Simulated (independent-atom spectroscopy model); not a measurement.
X-ray fluorescence of Ho₅Si₃

Material: Ho₅Si₃, density 7.866 g/cm³ (from a DFT-relaxed cell). Calculated with the Sherman equation for a thick sample under monochromatic light: primary fluorescence only, ideal detector. Only a fixed set of main lines is modelled (Kα, Kβ; from Sc Lℓ, Lη, Lα, Lβ1-4,6,15, Lγ1-3; from Gd Mα and Mβ, which are rough), and Siegbahn partners within 80 eV are merged at their weighted mean. Lines under 1 keV or 0.3 % are left out.

Input settings:

```yaml
task: "xrf"
elements: ["Ho", "Si"]
counts: [5, 3]
density: 7.866   # g/cm^3
photon_energy: 17.479   # keV
incidence_angle: 30   # deg
take_off_angle: 60   # deg
```

Conditions: 17.479 keV photons, incidence 30°, take-off 60° from the surface.

```
energy (keV)  assignment  relative intensity  depth (μm)
       1.348    Ho Mα1,2                 2.3        0.73
       1.388       Ho Mβ                0.34        0.28
       5.943       Ho Lℓ                 3.5         3.0
       6.716    Ho Lα1,2               100.0         3.6
       6.790       Ho Lη                 1.7         3.7
       7.471      Ho Lβ4                14.6         4.3
       7.526      Ho Lβ1                74.4         4.3
       7.635      Ho Lβ6                 1.2         4.4
       7.653      Ho Lβ3                20.8         4.4
       7.910   Ho Lβ2,15                21.6         4.6
       8.757      Ho Lγ1                 9.3         3.1
       9.072    Ho Lγ2,3                 5.2         2.6
```

The depth is the 1/e sampling depth of each line in this geometry.

No peak is listed for Si: its lines are not excited, lie outside the range or fall under the cut.
